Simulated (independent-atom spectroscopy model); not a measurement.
X-ray reflectivity of HfN / ZnO / InP

Calculated: specular X-ray reflectivity by Parratt recursion with Névot-Croce roughness and Henke factors; no beam divergence or background; θ is the grazing angle of incidence, not 2θ. Photon energy 8047.8 eV; layers from the top.

| layer | density (g/cm³) | thickness (nm) | roughness of its top (nm) |
| --- | --- | --- | --- |
| HfN | 12.27 | 2.13 | 0.71 |
| ZnO | 5.34 | 10.3 | 0.23 |
| InP | 4.81 | substrate | 0.94 |

```
θ (°)  log₁₀ R
  0.1    -0.02
 0.15    -0.03
  0.2    -0.04
 0.25    -0.05
  0.3    -0.13
 0.35    -0.51
  0.4    -0.95
 0.45    -1.19
  0.5    -1.30
 0.55    -1.39
  0.6    -1.53
 0.65    -1.69
  0.7    -1.83
 0.75    -1.95
  0.8    -2.04
 0.85    -2.12
  0.9    -2.22
 0.95    -2.33
    1    -2.46
 1.05    -2.59
  1.1    -2.70
 1.15    -2.80
  1.2    -2.90
 1.25    -3.01
  1.3    -3.13
 1.35    -3.26
  1.4    -3.40
 1.45    -3.54
  1.5    -3.67
 1.55    -3.80
  1.6    -3.93
 1.65    -4.07
  1.7    -4.21
 1.75    -4.36
  1.8    -4.51
 1.85    -4.64
  1.9    -4.75
 1.95    -4.84
    2    -4.91
 2.05    -4.96
  2.1    -4.99
 2.15    -5.02
  2.2    -5.04
 2.25    -5.05
  2.3    -5.07
 2.35    -5.08
  2.4    -5.10
 2.45    -5.12
  2.5    -5.15
 2.55    -5.17
```

The reflectivity stays below one half from 0.35° on. Away from its ends the grid shows no minima deeper than 0.02 in log₁₀ R, and log₁₀ R is -5.2 at 2.55°.
